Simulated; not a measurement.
The relaxed structure here is a generated cell of GaP: the first start was made by a random draw of sites in a space group, and the end was not matched to a known phase here, so it may be hypothetical. Known forms of GaP include space group No. 216.

The end point of a relaxation of GaP. All values below come from PBE (plane waves to 420 eV, PAW, scalar-relativistic).

```
CELL_PARAMETERS angstrom
      0.00000     2.58012     2.58012
      2.58012     0.00000     2.58012
      2.58012     2.58012     0.00000
ATOMIC_POSITIONS crystal
  Ga 0.50000 0.50000 0.50000
  P  0.00000 0.00000 0.00000
```

Task: Find the space group and the Wyckoff positions (tolerance 0.01 Å).

Result: Space group Fm-3m (No. 225); a = b = c = 5.160 Å, α = β = γ = 90.00°

```
atom  site  symmetry       x       y       z
----  ----  --------  ------  ------  ------
Ga      4b      m-3m  0.5000  0.5000  0.5000
P       4a      m-3m  0.0000  0.0000  0.0000
```

This is the rock salt type.

Task: Give the shortest distances between elements (the closest pairs, up to four, under 3.6 Å).

Result: Ga–P 2.58 Å.

```yaml
volume_per_atom: 17.18 Å³
band_gap: zero (metallic)
Density of states at the Fermi level: about 0.57 states/eV/atom (0.05 eV Fermi–Dirac broadening, 16×16×16 k-mesh)
```

No spin polarisation in the result.

The run could not lose the symmetry of its start, so the end can be a saddle point.
